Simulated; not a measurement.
In plane-wave PAW r²SCAN, Zr3O in the trigonal phase (R-3c; Zr on 18e, O on 6b) relaxes to a = 5.657 Å, c = 15.580 Å. Zr has 2 nearest neighbours from 2.27 Å (bent); O has 6 nearest neighbours from 2.27 Å (octahedral). Against the elements it lies at -1.52 eV/atom, with no fitted shifts.

Electronic character: metallic (no gap).

The workflow started from a Materials Project entry (that database holds measured and hypothetical structures alike); the Crystallography Open Database files this formula in space group No. 167, but the cells were not matched. Whether it is the stable phase at ambient conditions was not checked. The cell was relaxed with r²SCAN under the symmetry of its start; whether a distortion lowers the energy is not shown. The run is not spin-polarised. The references are the lowest solids computed at this level, not always the standard phases (solids in place of the gases). Spin–orbit coupling is left out wherever it is not named.

Potentials: the later of the program's two PAW sets.
